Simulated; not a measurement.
AlInSb₂ under compression: one row to predict

It was relaxed at this level from a Materials Project cell.

Theory: DFT PBE, scalar-relativistic, plane waves, PAW. Plane waves to 420 eV, an 8×8×6 mesh through Γ for the 4-atom cell and 0.02 eV Gaussian smearing; no spin polarisation.

```
CELL_PARAMETERS angstrom
4.53831 0.00000 0.00000
0.00000 4.53831 0.00000
0.00000 0.00000 6.43075
ATOMIC_POSITIONS crystal
Al 0.00000 0.00000 0.00000
In 0.50000 0.50000 0.50000
Sb 0.00000 0.50000 0.23239
Sb 0.50000 0.00000 0.76761
```

The cell was set to several volumes, with shape and atoms relaxed at each where symmetry leaves them free. Pressure is positive in compression, and energies count from the lowest row.

```csv
row,V (Å³/atom),P (GPa),ΔE (meV/atom),gap on mesh (eV)
1,29.139,7.36,80.9,0.77
2,30.132,5.02,42.8,0.80
3,31.126,?,?,?
4,32.119,1.40,4.2,0.47
5,33.112,0.00,0.0,0.27
6,34.106,-1.18,3.7,0.08
7,35.099,-2.13,14.1,0.00
8,36.424,-3.21,36.3,0.00
```

**Question.** Find B = −V·ΔP/ΔV from rows 4 and 6 and from rows 1 and 2, and from the two its slope B′ and its value B0 at zero pressure.

**Answer.** Rows 4 and 6 give −(32.119 + 34.106)/2 × (-1.18 − (1.40))/(34.106 − 32.119) = 43.0 GPa at a mean pressure of 0.11 GPa. Rows 1 and 2 give −(29.139 + 30.132)/2 × (5.02 − (7.36))/(30.132 − 29.139) = 69.8 GPa at a mean pressure of 6.19 GPa. So B′ = (69.8 − 43.0)/(6.19 − (0.11)) = 4.41 and B0 = 43.0 − 4.41 × (0.11) = 42.5 GPa. A third-order Birch–Murnaghan fit to all the energies gives B0 = 42.4 GPa and B′ = 4.8.

**Question.** Estimate the pressure and energy of row 3.

**Answer.** From row 5, V0 = 33.112 × (1 + (0.00)/42.5) = 33.112 Å³/atom. Murnaghan's form P = (B0/B′)·[(V0/V)^B′ − 1] gives (42.5/4.41) × [(33.112/31.126)^4.41 − 1] = 3.02 GPa; the computed pressure is 3.06 GPa, so the estimate is off by -0.04 GPa. The work of compression from row 4, with the mean of the two pressures, gives ΔE = 4.2 + (3.02 + 1.40)/2 × (32.119 − 31.126)/160.2 × 1000 = 17.9 meV/atom (1 eV/Å³ = 160.2 GPa); the computed value is 17.9 meV/atom. Its gap on the mesh is 0.67 eV.

These runs have no spin–orbit coupling, which can matter for Sb. Kohn–Sham gaps at this level usually fall short of measured ones. The missing spin–orbit coupling can work the other way here. Small gaps are read on the mesh alone, and bands can cross between its points. All volumes keep the k mesh of the relaxed cell. A later test with randomly moved atoms came back to the same energy, though modes that don't fit the test's cell weren't probed.

Wall times with 4 atoms in the input, where recorded: PBE fixed-volume relaxation (7 runs), 29 to 69 s each; PBE cell relaxation, 74 s. They ran on one thread of Intel Xeon 6975P-C (Granite Rapids). Launch command: `dft run input.yaml --threads 1 --pin off --max-ram 2560MiB --backend cpu --events-out ev --progress --plain --runs-dir out`. This isn't a like-for-like benchmark. The hosts were shared with other jobs. The program was a development build.
